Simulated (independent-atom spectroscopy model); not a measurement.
## Ti₄O₅: X-ray fluorescence

Material: Ti₄O₅, density 4.97 g/cm³ (from a DFT-relaxed cell). Calculated with the Sherman equation for a thick sample under monochromatic light: primary fluorescence only, ideal detector. Only a fixed set of main lines is modelled (Kα, Kβ; from Sc Lℓ, Lη, Lα, Lβ1-4,6,15, Lγ1-3; from Gd Mα and Mβ, which are rough), and Siegbahn partners within 80 eV are merged at their weighted mean. Lines under 1 keV or 0.3 % are left out.

Conditions: 22.163 keV photons, incidence 45°, take-off 45° from the surface.

```tsv
energy (keV)	assignment	relative intensity	depth (μm)
4.509	Ti Kα1,2	100.0	14
4.932	Ti Kβ1,3	16.3	17
```

The depth is the 1/e sampling depth of each line in this geometry.

No peak is listed for O: its lines are not excited, lie outside the range or fall under the cut.
